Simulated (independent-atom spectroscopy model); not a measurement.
## Cs₂NaAlF₆: photoelectron survey

Material: Cs₂NaAlF₆, density 4.13 g/cm³ (from a DFT-relaxed cell). Peak areas are calculated for a homogeneous solid (computed cross sections, dipole angular factors, TPP-2M paths, tabulated binding energies of the elements, no chemical shifts). The TPP-2M gap parameter is set to 0, which shortens the paths if the solid is an insulator. At this photon energy non-dipole terms are ignored and TPP-2M is extrapolated. Listed are full shells bound by more than 14 eV, with kinetic energy above 150 eV and area above 1 % of the strongest (a doublet is listed only if both partners pass the cuts on binding and kinetic energy, and then whole if its stronger partner passes 1 %); Auger lines and the 2s levels of N, O and F are left out, and shallow levels are bands in real solids.

Conditions: photon energy 2984.3 eV, 45° between source and analyser.

```
binding energy (eV)  assignment  relative intensity
               22.7       Cs 5s                 1.9
               63.5       Na 2s                 1.3
               72.6       Al 2p                 1.1
               77.5    Cs 4d5/2                18.7
               79.8    Cs 4d3/2                13.2
              117.8       Al 2s                 2.4
              161.3    Cs 4p3/2                23.8
              172.4    Cs 4p1/2                12.6
              232.3       Cs 4s                10.8
              685.4        F 1s                57.0
              726.6    Cs 3d5/2               100.0
              740.5    Cs 3d3/2                69.9
             1003.0    Cs 3p3/2                90.2
             1070.8       Na 1s                17.5
             1071.0    Cs 3p1/2                45.9
             1211.0       Cs 3s                31.2
             1559.0       Al 1s                25.0
```

Q: How do the shares of the listed intensity compare with the atomic fractions?

A: Cs: 80.0 % of the intensity, 20.0 % of the atoms; F: 10.9 % of the intensity, 60.0 % of the atoms; Al: 5.5 % of the intensity, 10.0 % of the atoms; Na: 3.6 % of the intensity, 10.0 % of the atoms. Subshell cross sections and mean free paths differ from peak to peak.
